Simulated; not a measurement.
## How much do the gradients of Tl2PdC4N4 depend on the method?

Cell: a refined structure from the COD whose atoms were relaxed with PBE, the cell held.

Space group P2_1/c (No. 14); a = 6.2770, b = 7.4370, c = 10.0447 Å, β = 112.53°.

```csv
site,Wyckoff,site symmetry,x,y,z
Tl,4e,1,0.3113,0.8516,0.0823
Pd,2c,-1,0.0000,0.5000,0.0000
C7,4e,1,0.2691,0.3347,0.0628
C11,4e,1,0.9934,0.4983,0.8002
N15,4e,1,0.4265,0.2358,0.1021
N19,4e,1,0.9892,0.4976,0.6828
```

One atom of each set is listed.

First run. Method: Kohn–Sham DFT, PBE, plane waves and PAW, scalar-relativistic, 420 eV cutoff, Γ-centred 6×5×4 k-points, Fermi–Dirac smearing 0.05 eV.

| site | V_zz (10²¹ V/m²) | η |
| --- | --- | --- |
| Tl | 1.90 | 0.97 |
| Pd | 13.75 | 0.02 |
| C7 | -5.05 | 0.03 |
| C11 | -4.89 | 0.06 |
| N15 | -7.12 | 0.12 |
| N19 | -6.68 | 0.17 |

Second run. The same atoms and settings, except that the functional is r2SCAN and the cutoff is 500 eV.

Q: What does the second run give?

A: 

```tsv
site	V_zz	η	change of V_zz
Tl	2.17	0.88	+0.27
Pd	14.32	0.01	+0.57
C7	-5.45	0.02	-0.40
C11	-5.32	0.05	-0.43
N15	-7.36	0.13	-0.24
N19	-6.94	0.17	-0.26
```

The largest change of V_zz is on Pd, from 13.75 to 14.32. In per cent, |V_zz| changes by +14 on Tl, +4 on Pd, +8 to +9 on C, +3 to +4 on N (all sites that start above 0.5).

Spin–orbit coupling is left out, which by the program's warning shifts gradients at and beside heavy atoms such as Tl by some per cent, and by up to a factor of two. With these PAW files V_zz is typically within 2 to 3 % of all-electron values, but misses above 10 % occur on Pd. The database entry as given showed forces above 3 eV/Å or a pressure above 30 GPa, though relaxing it moves no atom far.
For the second run: The largest force is 0.8 eV/Å, so the atoms aren't at the calculated equilibrium and relaxing them would move these values.

Timing: of two timed runs behind this (inputs of 22 atoms), the shorter took 7.1 min of wall time and the longer 8.2 min, on 2 threads of Arm Neoverse N1. Launch command: `dft run input.yaml --threads 2 --pin off --max-ram 5120MiB --backend cpu --events-out ev --progress --plain --runs-dir out`. The hosts were shared with other jobs. The program was a development build.
